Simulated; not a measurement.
TaN in space group P6/mmm (No. 191; Ta on 1a, Ta on 2d, N on 3f) at seven volumes, DFT-LDA with PAW potentials, shape and atoms relaxed at each. One row is withheld.

```json
[
 {"V (Å³/atom)": "10.123", "P (GPa)": "36.01"},
 {"V (Å³/atom)": "10.457", "P (GPa)": "?"},
 {"V (Å³/atom)": "10.790", "P (GPa)": "10.17"},
 {"V (Å³/atom)": "11.124", "P (GPa)": "0.00"},
 {"V (Å³/atom)": "11.458", "P (GPa)": "-8.74"},
 {"V (Å³/atom)": "11.791", "P (GPa)": "-16.20"},
 {"V (Å³/atom)": "12.125", "P (GPa)": "-22.55"}
]
```

Task: Fit the shown pressures and predict the withheld one.

Result: Third-order Birch–Murnaghan: P = (3/2)B₀(x^(7/2) − x^(5/2))[1 + (3/4)(B′ − 4)(x − 1)] with x = (V₀/V)^(2/3). Least squares on the six rows gives V₀ = 11.123 Å³/atom, B₀ = 313.5 GPa, B′ = 4.19. At V = 10.457, x = 1.0420 and P = 22.03 GPa. The run itself gave 22.06 GPa.

The workflow started from an entry of the Crystallography Open Database (COD), which files this formula under 5 space groups. It is not the phase usual at ambient conditions (space group No. 189). The LDA relaxation kept the symmetry of its start. At this level the phase is dynamically unstable (imaginary phonons). No spin polarisation was allowed. Spin–orbit coupling is left out wherever it is not named.

Potentials: the earlier of the program's two PAW sets. The files were generated under PBE; for other functionals the program regenerates the frozen cores, and for LDA and PBEsol the local potential too.
